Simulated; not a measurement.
**Question.** Bulk modulus by a P(V) fit from PBE minus that from PBEsol (% of the latter), each on its own relaxed cell (plane waves, PAW; no spin–orbit coupling, no Hubbard U), over 216 phases of the class «crystals with elements from indium on»: what sign and size do you expect?

**Answer.** Mean -13 %, median -12 %, mean absolute 13 %; eight in ten lie between -22 and -7 %, and 0 % are above zero.

Some cases that may be named, with their rank among the 216 from the lowest: BaTiO3, P4mm (Ba on 1a, Ti on 1b, O on 1b, O on 2c) -35 % (rank 6); Tl, diamond -28 % (rank 10); CsPbCl3, cubic perovskite -13 % (rank 95); TiPt3, Cu3Au type -12 % (rank 111); Hf, diamond -4 % (rank 215); LaB6, Pm-3m (La on 1a, B on 6f) -4 % (rank 216).

The phases are those computed here (of each formula those with measured values and the lowest at some level), not a balanced benchmark, and neither functional is the truth. Pairs that end in unlike spin orders or unlike minima (c/a over 6 % apart, 30 % for weakly bound crystals), magnets with 4f shells, solids of gases and phases set aside for tests are left out.

7 of the phases carry moments, in the orders computed and without U. 1 hold 4f electrons in the valence, where a lower state may exist. 1 are weakly bound layers, chains or molecules.

Typed or built starts, not in the databases checked: Tl, diamond; Hf, diamond. Not the usual ambient phase: Tl, diamond; CsPbCl3, cubic perovskite; Hf, diamond. Unstable at this level: BaTiO3, P4mm (Ba on 1a, Ti on 1b, O on 1b, O on 2c) with PBE; Tl, diamond with PBEsol; Hf, diamond with PBEsol. All cells were relaxed under the symmetry of their starts (and spin orders); stability against distortions was not tested throughout. Named crystals with no word on spin ran without spin polarisation. Spin–orbit coupling is left out wherever it is not named.

Potentials: the later of the program's two PAW sets.

The program is a plane-wave DFT code.
